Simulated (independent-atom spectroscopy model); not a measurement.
CsTiAlO₄: microprobe k-ratios

Material: CsTiAlO₄, density 3.336 g/cm³ (from a DFT-relaxed cell). Simulated microprobe data: single-scattering Monte Carlo (8000 tracks, Dirac elastic cross sections, Joy-Luo stopping), k-ratios against notional pure-element standards, absorption on the way out, no fluorescence or Coster-Kronig feeding. H to Be give no line. Absorption of lines under 1 keV comes from tables that are poor there, so their k-ratios are uncertain by tens of per cent; lines near an edge of the matrix are ill-defined too.

Input settings:

```yaml
task: "epma"
elements: ["Cs", "Ti", "Al", "O"]
counts: [1, 1, 1, 4]
density: 3.336   # g/cm^3
beam_energy: 20.0   # keV
take_off_angle: 40   # deg
```

Beam 20 keV at normal incidence, take-off angle 40°.

```
 line  mass share (%)  k-ratio  k / mass fraction  escaping fraction  mean depth (nm)
Cs Lα            48.9    0.436               0.89               0.91              770
Ti Kα            17.6    0.172               0.98               0.92              770
Al Kα             9.9   0.0463               0.47               0.35              880
 O Kα            23.5   0.0402               0.17               0.07              930
```

Run: 1.1 s of CPU time on 1 thread of Intel(R) Xeon(R) Processor @ 2.60GHz (shared host), peak memory 0.87 GiB. The time includes the standards where they had not yet been cached.
